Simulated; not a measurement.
TiO (rock salt, Fm-3m), a = 4.2566 Å, b = 4.2566 Å, c = 4.2566 Å, α = 90.00°, β = 90.00°, γ = 90.00°; the cell used has 2 atoms.

Relaxed with r²SCAN.

Q: Tabulate the valence density and the electron localisation function along the shortest Ti–O contact (2.13 Å), r²SCAN in a plane-wave PAW code.

A: 

```
distance from Ti (Å)  density (e/Å³)   ELF
--------------------  --------------  ----
0.21                            9.57  0.10
0.32                            8.46  0.30
0.43                            6.68  0.49
0.53                            4.59  0.56
0.64                            2.69  0.51
0.74                            1.37  0.33
0.85                            0.69  0.14
0.96                            0.44  0.07
1.06                            0.41  0.09
1.17                            0.49  0.28
1.28                            0.70  0.59
1.38                            1.06  0.77
1.49                            1.68  0.82
1.60                            2.71  0.81
1.70                            4.11  0.76
1.81                            5.57  0.63
1.92                            6.72  0.44
```

The density is the valence pseudo-density with augmentation charge, so density and ELF within about 1 Å of a nucleus are not all-electron values.

The workflow started from an entry of the Crystallography Open Database (COD), which files this formula under 2 space groups. Whether it is the stable phase at ambient conditions was not checked. Symmetry was held in the r²SCAN relaxation; of distortions, only those at the zone centre were tested. No spin polarisation was allowed.

Potentials: the later of the program's two PAW sets.
